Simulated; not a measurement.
CmIr2 (MgCu2-type structure)

The computed numbers are results of PBE, scalar-relativistic (collinear spin) in a plane-wave PAW code at 420 eV, Γ-centred 8×8×8 mesh, 0.05 eV Gaussian smearing; PAW files: the program's generated set soft_2.

```yaml
crystal:
  lattice:
    - [0.00000, 3.81298, 3.81298]
    - [3.81298, 0.00000, 3.81298]
    - [3.81298, 3.81298, 0.00000]
  atoms:
    - { symbol: Cm, position: [0.75000, 0.75000, 0.75000] }
    - { symbol: Cm, position: [0.50000, 0.50000, 0.50000] }
    - { symbol: Ir, position: [0.12500, 0.12500, 0.12500] }
    - { symbol: Ir, position: [0.62500, 0.12500, 0.12500] }
    - { symbol: Ir, position: [0.12500, 0.62500, 0.12500] }
    - { symbol: Ir, position: [0.12500, 0.12500, 0.62500] }
```

The start was a prototype's sites filled with these elements; the Crystallography Open Database holds the compound in this structure.

Magnetic state: ferromagnetic, site spin moments Cm 6.73 μB.

The run above is the reference. The same cell was run again with other input settings; several of them aren't fit for production, so the rows show the settings' effect and aren't properties of the material.

| keys changed | outcome | ΔE (meV/atom) | P (GPa) | gap on the mesh (eV) | cell moment (μB) | largest force component (eV/Å) | SCF iterations | rough core-seconds | new warnings |
| --- | --- | --- | --- | --- | --- | --- | --- | --- | --- |
| none (reference) | converged | 0.0 | 0.0 | metal | 13.99 | 0.000 | – | – | – |
| scf.occupations.method: "gaussian" → "methfessel_paxton"; scf.occupations.width: 0.05 → 0.025 | converged | 0.0 | -0.1 | metal | 13.99 | 0.000 | 12 | 130 | – |
| hamiltonian.hubbard: {"sites": [{"species": "Cm", "l": "f", "u_eff": 1.0}], "double_counting": "fll"} | converged | – | 0.7 | metal | 14.03 | 0.000 | 11 | 110 | filled band counts differ across k points |
| scf.eigensolver.kind: "davidson"; basis.precision: "f64"; hamiltonian.dispersion: "d3bjatm"; scf.occupations.method: "gaussian" → "cold"; scf.occupations.width: 0.05 → 0.2 | converged | – | -6.1 | metal | 13.82 | 0.000 | 13 | 190 | – |

ΔE is the energy with the smearing extrapolated to zero. It is left out where the change alters the Hamiltonian or the spin treatment. The varied runs start from atomic densities (corrected by the program's trained start where that serves), with the default search for lower states unless a row changes it, while the reference went on from a saved state, so a magnet may end in another state whatever the setting.

(1) What happens with these changes: kpoints.mp_grid.grid: [8, 8, 8] → [12, 12, 12]?

(2) What happens with these changes: scf.occupations.method: "gaussian" → "fermi_dirac"; scf.occupations.width: 0.05 → 0.025; scf.n_extra_bands: 1; scf.initial_density.chi_scale: 0.0?

Answers:

(1) outcome converged, ΔE (meV/atom) 0.5, P (GPa) 0.0, gap on the mesh (eV) metal, cell moment (μB) 13.97, largest force component (eV/Å) 0.000, SCF iterations 11, rough core-seconds 250.

(2) outcome refused, SCF iterations 0, rough core-seconds 0.17. Message: inconsistent input (scf.n_extra_bands): n_bands = 53 cannot host the net starting moment |Σ_I m_I| = 14.0000 μB: with N_el = 104 the majority spin channel must hold (N_el + |M|)/2 = 59.0000 electrons at no more than one per band — at least 59 bands (53 bands cap the reachable moment at 2·n_bands − N_el = 2.0000 μB); …

The pair part of a dispersion correction pulls inward (a three-body part mostly pushes out), and in metals and ionic crystals with large ions it often overbinds.

1 further run (cut off, refused for memory, with changed atoms or starts, or in doubt) is left out.

Of the reference: Without a U the 5f levels of Cm lie too near the Fermi level, so their share of the states there, and what hangs on it, is overstated. These numbers lack spin–orbit coupling. The run wasn't fully tested for a lower electronic state. Site moments are of spin, integrated over atomic spheres.

Hardware for the timed run behind this: 4 threads of Arm Neoverse V2. The machine was shared, and the program was a development build.
